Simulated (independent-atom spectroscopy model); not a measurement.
Simulated ion backscattering from a thin film (Rutherford cross sections with L'Ecuyer screening, mean atomic weights, no energy loss or resonances); ideal resolution, and atoms about as light as the ion give no peak. Conditions: 2 MeV ⁴He ions, scattering angle 170°.

Problem. Which composition gives this spectrum?

| energy (keV) | relative intensity |
| --- | --- |
| 1810 | 100.0 |
| 1841 | 56.0 |

In this model the signal per atom, relative to the largest, is 0.715 for the peak at 1810, 1.00 for the peak at 1841.

A. Tb₅Ir₂
B. TbIr₂
C. Tb₁₀Ir
D. Tb₅Ir₃

Solution. A. Assignments: 1810 Tb, 1841 Ir. Intensity over signal per atom gives Tb 100.0/0.715 ≈ 140, Ir 56.0/1.00 ≈ 56, in the ratio 5 : 2.
